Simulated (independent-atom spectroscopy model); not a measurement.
## X-ray reflectivity of SiO₂ / Si

Calculated: specular X-ray reflectivity by Parratt recursion with Névot-Croce roughness and Henke factors; no beam divergence or background; θ is the grazing angle of incidence, not 2θ. Photon energy 8047.8 eV; layers from the top.

```
layer  density (g/cm³)  thickness (nm)  roughness of its top (nm)
 SiO₂             2.01             1.9                       0.13
   Si             2.33       substrate                       0.63
```

```csv
θ (°),log₁₀ R
0.1,-0.01
0.15,-0.02
0.2,-0.04
0.25,-0.85
0.3,-1.42
0.35,-1.81
0.4,-2.11
0.45,-2.37
0.5,-2.60
0.55,-2.80
0.6,-2.98
0.65,-3.15
0.7,-3.30
0.75,-3.45
0.8,-3.58
0.85,-3.70
0.9,-3.82
0.95,-3.93
1,-4.03
1.05,-4.12
1.1,-4.20
1.15,-4.28
1.2,-4.36
1.25,-4.43
1.3,-4.49
1.35,-4.55
1.4,-4.61
1.45,-4.66
1.5,-4.71
1.55,-4.76
1.6,-4.81
1.65,-4.86
1.7,-4.91
1.75,-4.96
1.8,-5.00
1.85,-5.05
1.9,-5.09
1.95,-5.14
2,-5.18
2.05,-5.23
2.1,-5.27
2.15,-5.32
2.2,-5.36
2.25,-5.40
2.3,-5.44
2.35,-5.49
2.4,-5.53
2.45,-5.57
2.5,-5.61
2.55,-5.65
2.6,-5.69
2.65,-5.73
2.7,-5.77
2.75,-5.80
2.8,-5.84
2.85,-5.88
2.9,-5.91
2.95,-5.95
3,-5.98
3.05,-6.02
```

The reflectivity stays below one half from 0.25° on. Away from its ends the grid shows no minima deeper than 0.02 in log₁₀ R, and log₁₀ R is -6.0 at 3.05°.
